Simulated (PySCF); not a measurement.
A molecule has these computed properties:

| Quantity | Result |
|---|---|
| mean static polarisability (PBE0/def2-TZVP, PySCF; gas phase, geometry r2SCAN-D4/def2-SVP) | 45.2 bohr³ |
| mean static polarisability (ωB97X/def2-TZVP, PySCF; gas phase, geometry B3LYP-D3(BJ)/def2-SVP) | 44.5 bohr³ |
| dipole moment (PBE/def2-TZVP, PySCF; gas phase, geometry r2SCAN-D4/def2-SVP) | 2.98 D |
| dipole moment (ωB97X/def2-TZVP, PySCF; gas phase, geometry B3LYP-D3(BJ)/def2-SVP) | 3.31 D |
| dipole moment (PBE0/def2-TZVP, PySCF; gas phase, geometry r2SCAN-D4/def2-SVP) | 3.20 D |
| mean static polarisability (PBE/def2-TZVP, PySCF; gas phase, geometry r2SCAN-D4/def2-SVP) | 47.8 bohr³ |

### Question
Which substance is it?
(A) C4H9N (SMILES CN=C(C)C)
(B) C4H7BF2 (SMILES FB1CCC[C@H]1F)
(C) C3H3N2 (SMILES [c]1cnc[nH]1, multiplicity 2)
(D) C3H4N2 (SMILES c1cn[nH]c1)

### Answer
C, C3H3N2 (SMILES [c]1cnc[nH]1, multiplicity 2). The others differ: C4H9N (SMILES CN=C(C)C) has dipole moment 1.96 D (PBE/def2-TZVP, PySCF; gas phase, geometry PBE-D3(BJ)/def2-SVP) and mean static polarisability 61.0 bohr³ (PBE/def2-TZVP, PySCF; gas phase, geometry PBE-D3(BJ)/def2-SVP); C4H7BF2 (SMILES FB1CCC[C@H]1F) has dipole moment 2.23 D (PBE/def2-TZVP, PySCF; gas phase, geometry PBE-D3(BJ)/def2-SVP) and mean static polarisability 60.7 bohr³ (PBE/def2-TZVP, PySCF; gas phase, geometry PBE-D3(BJ)/def2-SVP); C3H4N2 (SMILES c1cn[nH]c1) has dipole moment 2.29 D (PBE0/def2-TZVP, PySCF; gas phase, geometry B3LYP-D3(BJ)/def2-SVP) and dipole moment 2.23 D (PBE/def2-TZVP, PySCF; gas phase, geometry B3LYP-D3(BJ)/def2-SVP).
